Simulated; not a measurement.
Input file for the program:

Input:
```yaml
crystal:
  lattice:
    - [-2.8677498373, 2.8677498373, 2.8677498373]
    - [2.8677498373, -2.8677498373, 2.8677498373]
    - [2.8677498373, 2.8677498373, -2.8677498373]
  atoms:
    - { symbol: Rb, position: [0.0, 0.0, 0.0] }
kpoints:
  mp_grid: { grid: [10, 10, 10] }
hamiltonian:
  xc: r2scan
  pseudopotentials: { paw: { folder: ./paw }, kind: paw }
scf:
  occupations: { method: gaussian, width: 0.1 }
relax:
  f_tol: 0.002
  max_steps: 60
  cell: { stress_tol: 0.004 }
output: { eigenvalues: true }
```

Output (shortened):

```
Pseudopotential: Rb, paw, valence charge 9
Functional definition: r2SCAN
Crystal: 1 atoms, lattice volume = 94.337 Å³
Basis set: ecut = 500 eV, 2347 PW (Γ), exchange–correlation on 160×160×160 points (64 copies of the dense FFT grid, shifted against one another)
Bands: 9, of which v1, the nominal top of the filled ones, is band 5 counted from 1 (4 counted from 0)
Symmetry: 48 space group operations
Space group: Im-3m (ITA 229), of the structure as read, at distance tolerance 4.6e-5 Å
k-points: 47 of 1000
iter 1 solved again at ethr=2.65e-4 eV; its pass at ethr=3.10e-3 eV (dr2=2.39e-2 eV) is discarded
SCF iter   1: F=—  HF=-3277.989116 eV  |F-HF|=—  |Δ(HF+E_count)|=         —  Δρ=3.55e-3  dr2=2.33e-2  dr2_τ=8.05e-4  ethr=2.65e-4  ⟨swp⟩=1.0  Hψ=4344  notcnv=0
preconditioner: auto → Kerker (q_TF=auto, 1.844 Å⁻¹)
SCF iter   2: F=—  HF=-3278.004784 eV  |F-HF|=—  |Δ(HF+E_count)|=   1.57e-2  Δρ=2.23e-3  dr2=1.17e-2  dr2_τ=2.50e-4  ethr=2.59e-4  ⟨swp⟩=3.3  Hψ=816  notcnv=0
SCF iter   3: F=—  HF=-3278.009619 eV  |F-HF|=—  |Δ(HF+E_count)|=   4.83e-3  Δρ=7.33e-4  dr2=1.26e-3  dr2_τ=3.27e-5  ethr=1.30e-4  ⟨swp⟩=2.0  Hψ=799  notcnv=0
SCF iter   4: F=—  HF=-3278.010877 eV  |F-HF|=—  |Δ(HF+E_count)|=   1.26e-3  Δρ=1.32e-4  dr2=2.58e-5  dr2_τ=5.09e-7  ethr=1.40e-5  ⟨swp⟩=2.0  Hψ=798  notcnv=0
SCF iter   5: F=—  HF=-3278.010850 eV  |F-HF|=—  |Δ(HF+E_count)|=   2.72e-5  Δρ=2.82e-5  dr2=7.52e-7  dr2_τ=8.82e-8  ethr=2.87e-7  ⟨swp⟩=2.0  Hψ=591  notcnv=0
SCF iter   6: F=-3278.010852 eV  HF=-3278.010852 eV  |F-HF|=9.19e-8  |Δ(HF+E_count)|=   1.73e-6  Δρ=7.12e-6  dr2=8.83e-8  dr2_τ=1.71e-9  ethr=1.11e-9  ⟨swp⟩=8.4  Hψ=2786  notcnv=0
SCF 1 converged in 6 iterations: F = -3278.010852 eV  dr2 = 8.83e-8
relax step   1: F+E_penalty+E_count = -3278.01085202 eV  Δ(F+E_penalty+E_count) = +0.000e0 eV  max|allowed force component| = 0.000e0 eV/Å  Δτ_max = 0.0000 Å  P = +0.017 GPa  Ω = 94.337 Å³  (6 SCF iters, dr2 threshold 1.00e-7 eV, accepted)
Crystal: 1 atoms, lattice volume = 94.390 Å³
iter 1 solved again at ethr=9.06e-10 eV; its pass at ethr=3.10e-3 eV (dr2=8.16e-8 eV) is discarded
SCF iter   1: F=—  HF=-3278.010852 eV  |F-HF|=—  |Δ(HF+E_count)|=         —  Δρ=8.22e-6  dr2=1.13e-7  dr2_τ=4.24e-7  ethr=9.06e-10  ⟨swp⟩=2.2  Hψ=3831  notcnv=0
preconditioner: auto → Kerker (q_TF=auto, 1.844 Å⁻¹)
SCF iter   2: F=—  HF=-3278.010855 eV  |F-HF|=—  |Δ(HF+E_count)|=   3.56e-6  Δρ=4.76e-6  dr2=3.75e-8  dr2_τ=6.48e-10  ethr=9.06e-10  ⟨swp⟩=2.0  Hψ=638  notcnv=0
SCF iter   3: F=—  HF=-3278.010856 eV  |F-HF|=—  |Δ(HF+E_count)|=   1.07e-7  Δρ=2.42e-6  dr2=1.08e-8  dr2_τ=3.00e-10  ethr=4.17e-10  ⟨swp⟩=2.0  Hψ=591  notcnv=0
SCF iter   4: F=-3278.010856 eV  HF=-3278.010856 eV  |F-HF|=1.11e-9  |Δ(HF+E_count)|=   2.42e-8  Δρ=6.07e-7  dr2=3.11e-10  dr2_τ=3.34e-11  ethr=8.16e-12  ⟨swp⟩=4.0  Hψ=1772  notcnv=0
SCF 2 converged in 4 iterations: F = -3278.010856 eV  dr2 = 3.11e-10
relax step   2: F+E_penalty+E_count = -3278.01085554 eV  Δ(F+E_penalty+E_count) = -3.523e-6 eV  max|allowed force component| = 0.000e0 eV/Å  Δτ_max = 0.0000 Å  P = +0.015 GPa  Ω = 94.390 Å³  energy of the carried Pulay correction = -1.854e-6 eV  (4 SCF iters, …
Crystal: 1 atoms, lattice volume = 94.843 Å³
iter 1 solved again at ethr=2.79e-9 eV; its pass at ethr=3.10e-3 eV (dr2=2.51e-7 eV) is discarded
SCF iter   1: F=—  HF=-3278.010576 eV  |F-HF|=—  |Δ(HF+E_count)|=         —  Δρ=3.45e-5  dr2=1.84e-6  dr2_τ=3.22e-5  ethr=2.79e-9  ⟨swp⟩=3.2  Hψ=4170  notcnv=0
preconditioner: auto → Kerker (q_TF=auto, 1.843 Å⁻¹)
SCF iter   2: F=—  HF=-3278.010864 eV  |F-HF|=—  |Δ(HF+E_count)|=   2.89e-4  Δρ=8.98e-6  dr2=7.54e-8  dr2_τ=4.01e-8  ethr=2.79e-9  ⟨swp⟩=3.1  Hψ=841  notcnv=0
SCF iter   3: F=—  HF=-3278.010865 eV  |F-HF|=—  |Δ(HF+E_count)|=   5.66e-7  Δρ=6.13e-6  dr2=3.65e-8  dr2_τ=2.01e-9  ethr=4.11e-10  ⟨swp⟩=2.0  Hψ=638  notcnv=0
SCF iter   4: F=—  HF=-3278.010865 eV  |F-HF|=—  |Δ(HF+E_count)|=   6.05e-8  Δρ=1.40e-6  dr2=3.81e-9  dr2_τ=3.97e-11  ethr=1.99e-10  ⟨swp⟩=2.0  Hψ=638  notcnv=0
SCF iter   5: F=—  HF=-3278.010865 eV  |F-HF|=—  |Δ(HF+E_count)|=   5.10e-9  Δρ=1.67e-6  dr2=2.64e-9  dr2_τ=1.53e-10  ethr=3.20e-12  ⟨swp⟩=6.6  Hψ=2367  notcnv=0
SCF iter   6: F=-3278.010865 eV  HF=-3278.010865 eV  |F-HF|=3.41e-10  |Δ(HF+E_count)|=   4.46e-9  Δρ=5.72e-7  dr2=4.43e-10  dr2_τ=2.26e-11  ethr=3.20e-12  ⟨swp⟩=2.5  Hψ=1461  notcnv=0
SCF 3 converged in 6 iterations: F = -3278.010865 eV  dr2 = 4.43e-10
relax step   3: F+E_penalty+E_count = -3278.01086482 eV  Δ(F+E_penalty+E_count) = -9.284e-6 eV  max|allowed force component| = 0.000e0 eV/Å  Δτ_max = 0.0000 Å  P = +0.002 GPa  Ω = 94.843 Å³  energy of the carried Pulay correction = -1.770e-5 eV  (6 SCF iters, …
Crystal: 1 atoms, lattice volume = 94.932 Å³
iter 1 solved again at ethr=1.29e-10 eV; its pass at ethr=3.10e-3 eV (dr2=1.16e-8 eV) is discarded
SCF iter   1: F=—  HF=-3278.010852 eV  |F-HF|=—  |Δ(HF+E_count)|=         —  Δρ=6.99e-6  dr2=7.76e-8  dr2_τ=1.22e-6  ethr=1.29e-10  ⟨swp⟩=3.1  Hψ=4136  notcnv=0
preconditioner: auto → Kerker (q_TF=auto, 1.842 Å⁻¹)
SCF iter   2: F=—  HF=-3278.010862 eV  |F-HF|=—  |Δ(HF+E_count)|=   1.08e-5  Δρ=1.60e-6  dr2=2.91e-9  dr2_τ=1.43e-9  ethr=1.29e-10  ⟨swp⟩=3.3  Hψ=827  notcnv=0
SCF iter   3: F=—  HF=-3278.010862 eV  |F-HF|=—  |Δ(HF+E_count)|=   2.06e-8  Δρ=1.06e-6  dr2=1.33e-9  dr2_τ=5.61e-11  ethr=2.44e-11  ⟨swp⟩=2.0  Hψ=638  notcnv=0
SCF iter   4: F=—  HF=-3278.010862 eV  |F-HF|=—  |Δ(HF+E_count)|=   1.80e-9  Δρ=2.70e-7  dr2=1.62e-10  dr2_τ=2.18e-12  ethr=1.11e-11  ⟨swp⟩=2.0  Hψ=638  notcnv=0
SCF iter   5: F=—  HF=-3278.010862 eV  |F-HF|=—  |Δ(HF+E_count)|=  1.32e-11  Δρ=1.87e-7  dr2=3.31e-11  dr2_τ=2.40e-12  ethr=1.36e-12  ⟨swp⟩=2.0  Hψ=591  notcnv=0
SCF iter   6: F=—  HF=-3278.010862 eV  |F-HF|=—  |Δ(HF+E_count)|=  1.00e-11  Δρ=7.98e-8  dr2=9.31e-12  dr2_τ=4.81e-13  ethr=2.77e-13 (applied; sched 1.00e-12)  ⟨swp⟩=2.0  Hψ=589  notcnv=0
SCF iter   7: F=—  HF=-3278.010862 eV  |F-HF|=—  |Δ(HF+E_count)|=  1.41e-11  Δρ=5.19e-8  dr2=3.53e-12  dr2_τ=1.79e-13  ethr=7.80e-14 (applied; sched 1.00e-12)  ⟨swp⟩=2.4  Hψ=605  notcnv=0
SCF iter   8: F=—  HF=-3278.010862 eV  |F-HF|=—  |Δ(HF+E_count)|=  3.18e-12  Δρ=1.94e-8  dr2=5.60e-13  dr2_τ=2.48e-14  ethr=2.96e-14 (applied; sched 1.00e-12)  ⟨swp⟩=2.5  Hψ=620  notcnv=0
SCF iter   9: F=-3278.010862 eV  HF=-3278.010862 eV  |F-HF|=1.82e-12  |Δ(HF+E_count)|=  2.27e-12  Δρ=6.32e-9  dr2=5.69e-14  dr2_τ=3.10e-15  ethr=1.00e-12  ⟨swp⟩=3.4  Hψ=1636  notcnv=0
SCF 4 converged in 9 iterations: F = -3278.010862 eV  dr2 = 5.69e-14
relax step   4: F+E_penalty+E_count = -3278.01086242 eV  Δ(F+E_penalty+E_count) = +2.399e-6 eV  max|allowed force component| = 0.000e0 eV/Å  Δτ_max = 0.0000 Å  P = +0.000 GPa  Ω = 94.932 Å³  energy of the carried Pulay correction = -2.079e-5 eV  (9 SCF iters, accepted)
Crystal: 1 atoms, lattice volume = 94.932 Å³
iter 1 solved again at ethr=1.59e-7 eV; its pass at ethr=3.10e-3 eV (dr2=1.43e-5 eV) is discarded
SCF iter   1: F=—  HF=-3278.010882 eV  |F-HF|=—  |Δ(HF+E_count)|=         —  Δρ=4.69e-6  dr2=1.93e-9  dr2_τ=1.10e-8  ethr=1.59e-7  ⟨swp⟩=3.8  Hψ=5054  notcnv=0
preconditioner: auto → Kerker (q_TF=auto, 1.842 Å⁻¹)
SCF iter   2: F=—  HF=-3278.010881 eV  |F-HF|=—  |Δ(HF+E_count)|=   4.53e-7  Δρ=2.44e-6  dr2=5.04e-10  dr2_τ=9.60e-10  ethr=2.15e-11  ⟨swp⟩=3.3  Hψ=827  notcnv=0
SCF iter   3: F=—  HF=-3278.010881 eV  |F-HF|=—  |Δ(HF+E_count)|=   1.73e-8  Δρ=3.47e-7  dr2=6.09e-11  dr2_τ=4.86e-11  ethr=5.60e-12  ⟨swp⟩=2.0  Hψ=638  notcnv=0
SCF iter   4: F=—  HF=-3278.010881 eV  |F-HF|=—  |Δ(HF+E_count)|=  1.82e-10  Δρ=1.49e-7  dr2=1.82e-11  dr2_τ=2.70e-12  ethr=6.76e-13 (applied; sched 1.00e-12)  ⟨swp⟩=2.1  Hψ=597  notcnv=0
SCF iter   5: F=—  HF=-3278.010881 eV  |F-HF|=—  |Δ(HF+E_count)|=  1.64e-11  Δρ=3.18e-8  dr2=1.03e-12  dr2_τ=1.02e-13  ethr=2.02e-13 (applied; sched 1.00e-12)  ⟨swp⟩=2.0  Hψ=589  notcnv=0
SCF iter   6: F=-3278.010881 eV  HF=-3278.010881 eV  |F-HF|=9.09e-13  |Δ(HF+E_count)|=  1.82e-12  Δρ=8.03e-9  dr2=6.15e-14  dr2_τ=6.03e-15  ethr=1.00e-12  ⟨swp⟩=3.6  Hψ=1708  notcnv=0
SCF 5 converged in 6 iterations: F = -3278.010881 eV  dr2 = 6.15e-14
relax step   5: F+E_penalty+E_count = -3278.01088140 eV  Δ(F+E_penalty+E_count) = -1.897e-5 eV  max|allowed force component| = 0.000e0 eV/Å  Δτ_max = 0.0000 Å  P = +0.000 GPa  Ω = 94.932 Å³  stress off target by 9.67e-5 GPa  SCF on the basis re-selected at …
basis re-selected at this cell: Δ(F+E_penalty+E_count) = -1.897e-5 eV, ΔP = +0.000 GPa vs the last step
SCF converged after 6 iterations
Free energy (F): -3278.010881 eV
Harris-Foulkes:  -3278.010881 eV  (|F-HF|=9.09e-13)
Internal energy: -3278.005192 eV  (E = F + TS)
E sigma→0 (E₀):  -3278.008037 eV
Entropy (-TS):   -0.005689 eV (-5.689 meV/atom)
Fermi energy:    1.842522 eV
--- Per-component energies (eV) ---
  E_band       = -126.330707
  E_kinetic    = 179.523067
  E_local      = -719.524410  (includes V_loc(G=0)·N_el)
  E_nonlocal   = 186.861321
  E_hartree    = 200.194588
  E_xc         = -116.303646
  E_vxc        = -139.628993  (∫ρ·V_xc dr)
  E_paw        = -2639.345549  (= ΣΔE_a)
  E_vpaw       = -41.762093  (= ΣTr[D̂ρ^β])
  E_aug_tail   = -0.000009  (compensation charges beyond the density's cutoff)
  E_vtau       = 7.811238  (kinetic-family band-sum trace: ∫τ·v_τ [+ j·A + Jᵃ·Aᵃ] dr)
  E_ewald      = -369.263627
  E_core_change = -0.146928  (= ΣΔE_core)
  E_smearing   = -0.005689  (= −TS)
  E_closure    = 0.000000  (closes the sum)
  Σ components = -3278.010881   (vs F -3278.010881, Δ=0.00e0)
  [band-id]    e_kinetic+e_local+e_nonlocal+2·e_hartree+e_vxc+e_vpaw+e_augmentation_tail+e_vtau = -126.330702   (vs E_band -126.330707, Δ=4.77e-6)
--- Forces (eV/Å), atoms counted from 1 ---
  atom   1  Rb     0.00000000     0.00000000     0.00000000
  max |Σ_I F_I| component: 0.0 eV/Å
--- Stress (GPa, compression-positive) ---
        0.000097       0.000000       0.000000
        0.000000       0.000097       0.000000
        0.000000       0.000000       0.000097
  P = ⅓ Tr σ = 0.0001 GPa (0.001 kbar)
--- Band table (eV; the first three rows and the last of 47) ---
  k-point 0: bands = ["-28.2937", "-11.7705", "-11.7705", "-11.7705", "-0.1987", "5.9122", "5.9122", "5.9122", "6.8630"]
  k-point 1: bands = ["-28.2934", "-11.7788", "-11.7732", "-11.7705", "-0.0781", "5.6772", "5.7261", "6.0202", "6.6188"]
  k-point 2: bands = ["-28.2925", "-11.8002", "-11.7801", "-11.7706", "0.2741", "4.9311", "5.3525", "6.3396", "6.6169"]
  k-point 46: bands = ["-28.2872", "-11.8302", "-11.8302", "-11.8302", "3.1873", "3.1873", "5.2458", "5.2458", "5.2458"]
--- Relaxed structure (4 steps of the walk, 4 accepted, 1 SCFs on fresh bases) ---
  F+E_penalty+E_count = -3278.01088140 eV   max|allowed force component| = 0.000e0 eV/Å   (the final SCF, on the basis selected at the relaxed cell)
  cell:  # Å, volume = 94.9316 Å³
    - [-2.8737581191913866, 2.8737581191913866, 2.8737581191913866]
    - [2.8737581191913866, -2.8737581191913866, 2.8737581191913866]
    - [2.8737581191913866, 2.8737581191913866, -2.8737581191913866]
  atoms:
    - { symbol: Rb, position: [0.0, 0.0, 0.0] }
```

Cost: very roughly 50 core-seconds on shared cores.

The cell was relaxed with r²SCAN under the symmetry of its start. Spin–orbit coupling is left out wherever it is not named.

Potentials: the earlier of the program's two PAW sets. The files were generated under PBE; for other functionals the program regenerates the frozen cores, and for LDA and PBEsol the local potential too.

The program is a plane-wave DFT code.
